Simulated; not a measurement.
Two inputs for Ba3AlN3

This input was run with an electronic-structure code:

```yaml
crystal:
  lattice:
    - [8.3846860344, 0.0, 0.0]
    - [-4.1923430172, 7.2613511086, 0.0]
    - [0.0, 0.0, 5.609981]
  atoms:
    - { symbol: Ba, position: [0.94233501, 0.63670701, 0.25] }
    - { symbol: Ba, position: [0.694372, 0.05766499, 0.25] }
    - { symbol: Ba, position: [0.36329299, 0.305628, 0.25] }
    - { symbol: Ba, position: [0.05766499, 0.36329299, 0.75] }
    - { symbol: Ba, position: [0.305628, 0.94233501, 0.75] }
    - { symbol: Ba, position: [0.63670701, 0.694372, 0.75] }
    - { symbol: Al, position: [0.6666666667, 0.3333333333, 0.75] }
    - { symbol: Al, position: [0.3333333333, 0.6666666667, 0.25] }
    - { symbol: "N", position: [0.87540901, 0.56573501, 0.75] }
    - { symbol: "N", position: [0.690326, 0.12459099, 0.75] }
    - { symbol: "N", position: [0.43426499, 0.309674, 0.75] }
    - { symbol: "N", position: [0.12459099, 0.43426499, 0.25] }
    - { symbol: "N", position: [0.309674, 0.87540901, 0.25] }
    - { symbol: "N", position: [0.56573501, 0.690326, 0.25] }
kpoints:
  mp_grid: { grid: [6, 6, 8] }
scf:
  occupations: { method: fermi_dirac, width: 0.02 }
hamiltonian:
  xc: pbe
  pseudopotentials: { kind: paw, frozen_core: stored }
output:
  forces: true
  stress: true
  populations: true
  efg: { quadrupole_moments_barn: { Ba: 0.236, Al: 0.1466, "N": 0.02044 } }
total_charge: 1
```

It converged. Of its output the block on the nuclei alone is shown, without the SCF iterations, energies, forces and stress (one atom of each set):

```
--- PAW observables at the nuclei: V_zz in 10²¹ V/m², potentials from the cell's mean, atoms counted from 1 ---
  atom   1  Ba V_zz =   +13.989936   η = 0.0453   by run symmetry: allowed   C_q = +79.8329 MHz
            electrostatic potential = -9622.928698 V   contact ρ = none
  atom   7  Al V_zz =    +6.317745   η = 0.0000   by run symmetry: allowed   C_q = +22.3950 MHz
            electrostatic potential = -1232.045005 V   contact ρ = none
  atom   9  N  V_zz =    -2.928411   η = 0.8211   by run symmetry: allowed   C_q = -1.4473 MHz
            electrostatic potential = -516.723609 V   contact ρ = none
```

(1) Can these gradients be trusted, and how do they compare with a run on standard settings?

Results:

(1) Only as results of these settings. Against the standard input the change is `kpoints.mp_grid.grid`: [4, 4, 5] → [6, 6, 8]; `total_charge`: not typed → 1. A site carries the number of its first atom; V_zz in 10²¹ V/m².

```tsv
site	atom	V_zz standard	η standard	V_zz here	η here
Ba	1	16.81	0.41	13.99	0.05
Al	7	6.17	0.00	6.32	0.00
N	9	-1.81	0.46	-2.93	0.82
```

The largest change of V_zz is on Ba, from 16.81 to 13.99. In per cent, |V_zz| changes by -17 on Ba, +2 on Al (all sites that start above 2). Where |V_zz| stays above 0.1 and the axes keep their order, η moves most on Ba, from 0.41 to 0.05. On N V_xx and V_yy change places (or their axes turn by over 50°), so the two values of η hide a larger change. The changed cell holds a charge of +1 on a uniform background, so it isn't the neutral crystal. It has an odd number of electrons and no spin polarisation, so the extra carrier is shared by both spins and spread out, where a real one carries spin and can localise. The gap no longer holds the Fermi energy in the changed run, so its gradients also hang on the k-mesh and the smearing. SCF iterations: 8 and 8.

On the reference run: Without spin–orbit coupling (the program notes it for Ba) the gradients can shift by some per cent, and by up to a factor of two, as the program warns. With a gap of 0.3 eV on this mesh, the gradients can still move by some per cent as the k-mesh gets denser.

Of two timed runs behind this (inputs of 14 atoms), the shorter took 14 s of wall time and the longer 41 s, on one thread of Intel Xeon 6975P-C (Granite Rapids). Launch command: `dft run input.yaml --threads 1 --pin off --max-ram 3072MiB --backend cpu --events-out ev --progress --plain --runs-dir out`. The hosts were shared, and the program was a development build.
